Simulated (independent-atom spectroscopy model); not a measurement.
## X-ray reflectivity of Fe / SiC

Simulated: specular X-ray reflectivity by Parratt recursion with Névot-Croce roughness and Henke factors; no beam divergence or background; θ is the grazing angle of incidence, not 2θ. Photon energy 8047.8 eV; layers from the top.

```csv
layer,density (g/cm³),thickness (nm),roughness of its top (nm)
Fe,7.54,1.74,0.58
SiC,3.21,substrate,0.57
```

(θ (°), log₁₀ R): (0.100, -0.03), (0.150, -0.05), (0.200, -0.07), (0.250, -0.13), (0.300, -0.85), (0.350, -1.19), (0.400, -1.42), (0.450, -1.60), (0.500, -1.75), (0.550, -1.88), (0.600, -2.00), (0.650, -2.12), (0.700, -2.23), (0.750, -2.33), (0.800, -2.43), (0.850, -2.53), (0.900, -2.63), (0.950, -2.72), (1.000, -2.82), (1.050, -2.92), (1.100, -3.02), (1.150, -3.12), (1.200, -3.22), (1.250, -3.32), (1.300, -3.42), (1.350, -3.52), (1.400, -3.63), (1.450, -3.74), (1.500, -3.85), (1.550, -3.97), (1.600, -4.08), (1.650, -4.20), (1.700, -4.33), (1.750, -4.45), (1.800, -4.58), (1.850, -4.72), (1.900, -4.86), (1.950, -5.00), (2.000, -5.15), (2.050, -5.30), (2.100, -5.46), (2.150, -5.63), (2.200, -5.80), (2.250, -5.99), (2.300, -6.17), (2.350, -6.37), (2.400, -6.56), (2.450, -6.76), (2.500, -6.95), (2.550, -7.13), (2.600, -7.27), (2.650, -7.36), (2.700, -7.42), (2.750, -7.46), (2.800, -7.48), (2.850, -7.51), (2.900, -7.53), (2.950, -7.56), (3.000, -7.60), (3.050, -7.64)

The reflectivity stays below one half from 0.3° on. Away from its ends the grid shows no minima deeper than 0.02 in log₁₀ R, and log₁₀ R is -7.6 at 3.05°.
